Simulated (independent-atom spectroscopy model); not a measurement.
# X-ray reflectivity of MgF₂ / MoS₂ / Si

Simulated: specular X-ray reflectivity by Parratt recursion with Névot-Croce roughness and Henke factors; no beam divergence or background; θ is the grazing angle of incidence, not 2θ. Photon energy 10000 eV; layers from the top.

```
layer  density (g/cm³)  thickness (nm)  roughness of its top (nm)
 MgF₂             2.71            2.81                       0.77
 MoS₂                5            14.7                       0.94
   Si             2.33       substrate                       0.44
```

(θ (°), log₁₀ R): (0.100, -0.01), (0.150, -0.02), (0.200, -0.05), (0.250, -0.22), (0.300, -1.07), (0.350, -2.15), (0.400, -1.77), (0.450, -2.33), (0.500, -4.18), (0.550, -2.97), (0.600, -3.08), (0.650, -3.71), (0.700, -3.60), (0.750, -3.56), (0.800, -4.14), (0.850, -4.43), (0.900, -3.86), (0.950, -3.92), (1.000, -4.61), (1.050, -5.10), (1.100, -4.33), (1.150, -4.35), (1.200, -4.91), (1.250, -5.69), (1.300, -4.91), (1.350, -4.85), (1.400, -5.26), (1.450, -5.83), (1.500, -5.45), (1.550, -5.38), (1.600, -5.67), (1.650, -5.99), (1.700, -5.87), (1.750, -5.86), (1.800, -6.08), (1.850, -6.28), (1.900, -6.25), (1.950, -6.29), (2.000, -6.48), (2.050, -6.63)

The reflectivity stays below one half from 0.3° on. Away from its ends the grid shows 9 minima deeper than 0.02 in log₁₀ R, and log₁₀ R is -6.6 at 2.05°.
